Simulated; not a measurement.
Ge₂H:
```xyz
6
Lattice="4.0577 0.0000 0.0000 -2.0288 3.5140 0.0000 0.0000 0.0000 41.0000" Properties=species:S:1:pos:R:3 pbc="T T F"
Ge     0.0000     0.0000    18.4615
Ge     0.0000     2.3427    19.2553
Ge     0.0000     2.3427    21.7447
Ge     0.0000     0.0000    22.5385
H      0.0000     0.0000    16.9052
H      0.0000     0.0000    24.0948
```
The layer is periodic in x and y and isolated along z.

Relaxed with PBE.

**Question.** All from PBE (plane waves, PAW), unless another level is named. Give the gap with spin–orbit coupling.

**Answer.** 0.31 eV.

**Question.** Predict the ionisation potential (Kohn–Sham).

**Answer.** 4.54 eV.

**Question.** Give the electron affinity (Kohn–Sham).

**Answer.** 4.13 eV.

**Question.** Predict the electron effective mass, in the valley at Γ.

**Answer.** 0.063 mₑ.

Space group P-6m2 (lonsdaleite (111) sheet of 2 bilayers). The layer was typed in or built on a layer type; whether it exists free-standing was not checked. Symmetry was held in the PBE relaxation; its stability against distortions is not shown here. Scalar-relativistic: spin–orbit coupling is off unless named, which matters more the heavier the elements.

Potentials: the later of the program's two PAW sets.
